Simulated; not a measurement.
**LaAs: stiffness from a series of strains**

```yaml
crystal:
  lattice:
    - [0.00000, 3.06250, 3.06250]
    - [3.06250, 0.00000, 3.06250]
    - [3.06250, 3.06250, 0.00000]
  atoms:
    - { symbol: La, position: [0.00000, 0.00000, 0.00000] }
    - { symbol: As, position: [0.50000, 0.50000, 0.50000] }
```

Atom numbers follow the list: La1, As2.

The cell is COD entry 9008656, as deposited and not checked against the literature; nothing was relaxed.

No spin–orbit coupling, which matters for the heavy atoms here.

Theory: DFT, PBEsol, all-electron LAPW, scalar-relativistic.

Sampling and basis: a Γ-centred 12×12×12 k mesh, Fermi–Dirac smearing of 0.05 eV, basis error target 1 meV/atom, no spin polarisation.

The strain is applied along the Cartesian axes of the cell as listed (γ is the engineering shear, twice εxy = εyz = εzx). Fractional coordinates are held (clamped ions).

σ is the change of stress from the unstrained cell, whose pressure is -0.49 GPa (positive in compression); in σ tension is positive, so slopes are stress–strain coefficients at that pressure. In a metal the k mesh adds noise.

Only quantities that a quadratic follows smoothly over the whole series are listed; rougher ones are left out.

| γ | σxy (GPa) |
| --- | --- |
| -0.0200 | -0.55 |
| -0.0100 | -0.28 |
| 0.0000 | 0.00 |
| 0.0200 | 0.60 |

(1) Fit the series and read off the stiffness at zero strain.

(2) One run, at γ = 0.0100, is withheld. Predict its row.

## Answers

(1) Least-squares fits y = p0 + p1 x + p2 x² to the rows give σxy (GPa): p1 = 28.7, p2 = 61. So C44 (clamped ions) = 29 GPa.

(2) The fits give 0.29; the run gave 0.29.

Run times: 5 timed runs behind this (inputs of 2 atoms) took 28 to 61 s of wall time each (median 57 s), on one thread of Arm Neoverse V2. Launch command: `dft run input.yaml --threads 1 --pin off --max-ram 3072MiB --backend cpu --events-out ev --progress --plain --runs-dir out`. The hosts were shared, and the program was a development build.
